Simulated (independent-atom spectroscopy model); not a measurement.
**Angle-resolved photoemission from 0.36 nm PbS on SiC**

Simulated: angle-resolved photoelectron peak ratio of a uniform film on a substrate, with effective attenuation lengths from TPP-2M inelastic mean free paths (nominal band gaps) corrected for elastic scattering by the single-scattering albedo, Dirac-Hartree-Slater cross sections, magic-angle geometry in the dipole approximation. Angles are from the surface normal. Film PbS (6.95 g/cm³) on SiC (3.21 g/cm³), photon energy 5414.7 eV, peaks Pb 3d5/2 (film) and Si 1s (substrate).

Attenuation lengths: 4.37 nm for the film peak in the film, 5.21 nm for the substrate peak in the film and 5.94 nm in the substrate.

The ratio is R = R∞·[1 − exp(−d/(L_f cos θ))]/exp(−d/(L_s cos θ)), with L_f and L_s the first two lengths and R∞ = 1.671 the ratio of the bulk signals, which holds the third.

| emission angle (°) | film/substrate ratio |
| --- | --- |
| 0 | 0.141 |
| 10 | 0.144 |
| 20 | 0.151 |
| 30 | 0.164 |
| 40 | 0.186 |
| 45 | 0.202 |
| 50 | 0.224 |
| 55 | 0.252 |
